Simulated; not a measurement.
A starting guess for Eu:

```xyz
1
Lattice="-2.3050 2.3050 2.3050 2.3050 -2.3050 2.3050 2.3050 2.3050 -2.3050" Properties=species:S:1:pos:R:3 pbc="T T T"
Eu     0.0000     0.0000     0.0000
```
Starting moments (μB, in the order of the atoms Eu): 7.0.

### Question
What pressure does plane-wave PAW r²SCAN+D4 find here?

### Answer
-1.4 GPa.

### Question
Cell and atoms are relaxed under the start's symmetry. What changes?

### Answer
The volume shrinks by 10.8 % and the energy changes by -24 meV/atom; space group Im-3m. Structure at the end of this first relaxation, on a coarse k-mesh:
```xyz
1
Lattice="-2.2188 2.2188 2.2188 2.2188 -2.2188 2.2188 2.2188 2.2188 -2.2188" Properties=species:S:1:pos:R:3 pbc="T T T"
Eu     0.0000     0.0000     0.0000
```

The r²SCAN+D4 relaxation kept the symmetry of its start. The runs shown start from the moments given; the last run of the workflow is ferromagnetic, chosen from 3 collinear starts compared on coarse meshes (ties went to the first, and starts can fall back to one state), not a proven ground state. Textbook magnetic order: helical. The 4f shell is in the valence, and the state reached may lie above the lowest one. No Hubbard U is applied. The pairwise dispersion correction was not fitted to metals. Spin–orbit coupling is left out wherever it is not named.

Potentials: the later of the program's two PAW sets.
